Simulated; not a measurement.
PRu (CsCl type), relaxed with PBE (plane waves, PAW): a = 2.947 Å, b = 2.947 Å, c = 2.947 Å, α = 90.00°, β = 90.00°, γ = 90.00°.

| Property | Result |
|---|---|
| ΔH_f (eV/atom) | -0.22 |
| B₀ by P(V) fit (GPa) | 235 |

Problem. The same phase is relaxed and computed with PBEsol in the same code. What are the cell and these values now?

Solution. a = 2.915 Å, b = 2.915 Å, c = 2.915 Å, α = 90.00°, β = 90.00°, γ = 90.00°.

ΔH_f (eV/atom): -0.32
B₀ by P(V) fit (GPa): 265

Constructed cells (a structure type filled with these elements, in neither database checked): PRu, CsCl type. All cells were relaxed under the symmetry of their starts (and spin orders); stability against distortions was not tested throughout. Rows with no word on spin ran without spin polarisation. Spin–orbit coupling is left out wherever it is not named.

Potentials: the earlier of the program's two PAW sets. The files were generated under PBE; for other functionals the program regenerates the frozen cores, and for LDA and PBEsol the local potential too.

The program is a plane-wave DFT code.

Formation energies count from the lowest solids of the elements computed at the same level, not from gases.
